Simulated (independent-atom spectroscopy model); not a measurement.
**X-ray reflectivity of CoSi₂ / Al₂O₃**

Model calculation of the specular X-ray reflectivity by Parratt recursion with Névot-Croce roughness and Henke factors; no beam divergence or background; θ is the grazing angle of incidence, not 2θ. Photon energy 8047.8 eV; layers from the top.

```
layer  density (g/cm³)  thickness (nm)  roughness of its top (nm)
CoSi₂             4.86            52.8                        0.8
Al₂O₃             3.95       substrate                       0.16
```

```csv
θ (°),log₁₀ R
0.07,-0.02
0.09,-0.02
0.11,-0.03
0.13,-0.03
0.15,-0.04
0.17,-0.05
0.19,-0.06
0.21,-0.07
0.23,-0.08
0.25,-0.10
0.27,-0.13
0.29,-0.19
0.31,-0.39
0.33,-0.68
0.35,-0.99
0.37,-1.09
0.39,-1.32
0.41,-1.47
0.43,-1.51
0.45,-1.75
0.47,-1.84
0.49,-1.84
0.51,-2.04
0.53,-2.18
0.55,-2.13
0.57,-2.24
0.59,-2.47
0.61,-2.45
0.63,-2.43
0.65,-2.62
0.67,-2.79
0.69,-2.70
0.71,-2.73
0.73,-2.97
0.75,-3.05
0.77,-2.94
0.79,-3.01
0.81,-3.27
0.83,-3.30
0.85,-3.17
0.87,-3.28
0.89,-3.55
0.91,-3.53
0.93,-3.40
0.95,-3.52
0.97,-3.82
0.99,-3.76
1.01,-3.62
1.03,-3.76
1.05,-4.09
```

The reflectivity stays below one half from 0.31° on. Away from its ends the grid shows 7 minima deeper than 0.02 in log₁₀ R, and log₁₀ R is -4.1 at 1.05°.
